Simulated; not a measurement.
BiCuP$_{2}$S$_{6}$:
```
CELL_PARAMETERS angstrom
      6.34294     0.00000     0.00000
     -3.17147     5.49314     0.00000
      0.00000     0.00000    33.00000
ATOMIC_POSITIONS crystal
  P  0.00000 0.00000 0.53336
  S  0.99248 0.30641 0.55304
  S  0.31394 0.00752 0.55304
  S  0.69359 0.68606 0.55304
  Cu 0.33333 0.66667 0.54364
  Bi 0.66667 0.33333 0.49198
  P  0.00000 0.00000 0.46429
  S  0.03094 0.70907 0.44696
  S  0.67813 0.96906 0.44696
  S  0.29093 0.32187 0.44696
```
The layer is periodic in x and y and isolated along z.

Relaxed with PBE.

Task: All from PBE in a plane-wave PAW code, unless another level is named. Give the hole effective mass, in the valley off the standard path, at k = (-0.031, 0.271, 0.000).

Result: 3.3 along x, 0.90 along y (mₑ).

Task: Predict the gap with spin–orbit coupling.

Result: 1.52 eV.

Task: Next, the ionisation potential (Kohn–Sham)?

Result: 5.92 eV to the vacuum above the layer (+z side), 6.19 eV to the vacuum below it (−z side).

Space group P3 (polar CuInP2S6-type). The layer was typed in or built on a layer type; whether it exists free-standing was not checked. The cell was relaxed with PBE under the symmetry of its start; whether a distortion lowers the energy is not shown. No spin polarisation was allowed. Scalar-relativistic: spin–orbit coupling is off unless named, which matters more the heavier the elements.

Potentials: the later of the program's two PAW sets.
